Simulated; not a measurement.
The relaxed structure here is a generated cell of MoRu: the first start was made by placing the elements on the sites of a structure type, and the end was not matched to a known phase here, so it may be hypothetical.

The end point of a relaxation of MoRu. Space group Pnma (No. 62). Method: PBEsol (plane waves to 420 eV, PAW, scalar-relativistic).

```cif
data_Mo4Ru4
_chemical_formula_sum 'Mo4 Ru4'
_space_group_name_H-M_alt 'Pnma'
_space_group_IT_number 62
_space_group_name_Hall '-P 2ac 2n'
_cell_length_a 5.95013
_cell_length_b 2.72159
_cell_length_c 7.44283
_cell_angle_alpha 90.000
_cell_angle_beta 90.000
_cell_angle_gamma 90.000
loop_
_atom_site_label
_atom_site_type_symbol
_atom_site_symmetry_multiplicity
_atom_site_Wyckoff_symbol
_atom_site_fract_x
_atom_site_fract_y
_atom_site_fract_z
_atom_site_occupancy
Mo1 Mo 4 c 0.48490 0.25000 0.30973 1
Ru1 Ru 4 c 0.18698 0.25000 0.52649 1
```

* **Volume per atom**: 15.07 Å³
* **Density**: 10.86 g/cm³
* **Band gap**: no gap (metallic)
* **Density of states at the Fermi level**: about 0.96 states/eV/atom (0.05 eV Fermi–Dirac broadening, 8×17×7 k-mesh)
* **Shortest distances**: Mo–Ru 2.40 Å; Ru–Ru 2.64 Å; Mo–Mo 2.72 Å
* **k-mesh**: 8×17×7

Band energies at high-symmetry points (eV from the Fermi level; labels of this space group; no spin-orbit coupling), from −5 eV up to 1.8 eV:

```tsv
point	energies
Γ	-4.94 -4.90 -4.68 -4.68 -4.13 -3.99 -3.80 -3.33 -3.20 -2.90 -2.41 -2.39 -2.33 -1.98 -1.90 -1.84 -1.65 -1.32 -1.20 -1.16 -0.99 -0.81 -0.73 -0.40 -0.40 -0.13 -0.06 0.00 0.02 0.68 1.02
X	-4.84 -4.84 -4.57 -4.57 -4.52 -4.52 -3.64 -3.64 -3.31 -3.31 -2.27 -2.27 -2.01 -2.01 -1.95 -1.95 -1.46 -1.46 -1.27 -1.27 -0.85 -0.85 -0.70 -0.70 0.00 0.00 0.10 0.10 0.23 0.23 1.68 1.68
S	-4.53 -4.53 -4.53 -4.53 -3.82 -3.82 -3.82 -3.82 -3.02 -3.02 -3.02 -3.02 -2.49 -2.49 -2.49 -2.49 -1.22 -1.22 -1.22 -1.22 0.29 0.29 0.29 0.29 1.17 1.17 1.17 1.17
Y	-4.64 -4.64 -4.51 -4.51 -4.23 -4.23 -3.98 -3.98 -3.31 -3.31 -2.71 -2.71 -2.12 -2.12 -1.91 -1.91 -1.61 -1.61 -1.28 -1.28 -0.73 -0.73 0.34 0.34 1.07 1.07 1.78 1.78
Z	-4.34 -4.34 -3.78 -3.78 -3.39 -3.39 -3.22 -3.22 -2.49 -2.49 -2.15 -2.15 -1.80 -1.80 -1.62 -1.62 -1.45 -1.45 -1.14 -1.14 -1.10 -1.10 0.02 0.02 0.59 0.59 1.18 1.18
U	-4.81 -4.81 -4.27 -4.27 -3.91 -3.91 -3.24 -3.24 -2.23 -2.23 -2.02 -2.02 -1.84 -1.84 -1.63 -1.63 -1.57 -1.57 -0.60 -0.60 -0.44 -0.44 -0.17 -0.17 0.33 0.33 0.70 0.70 1.60 1.60 1.60 1.60
R	-4.88 -4.88 -4.88 -4.88 -3.68 -3.68 -3.68 -3.68 -3.08 -3.08 -3.08 -3.08 -2.17 -2.17 -2.17 -2.17 -1.42 -1.42 -1.42 -1.42 0.32 0.32 0.32 0.32 1.44 1.44 1.44 1.44
T	-4.96 -4.96 -4.45 -4.45 -4.30 -4.30 -3.96 -3.96 -3.27 -3.27 -2.90 -2.90 -2.85 -2.85 -1.62 -1.62 -0.78 -0.78 -0.78 -0.78 0.02 0.02 0.34 0.34 0.51 0.51 1.45 1.45 1.79 1.79
```

No spin polarisation in the result.

The run could not lose the symmetry of its start: the end is stationary, and may be a saddle point rather than a minimum.
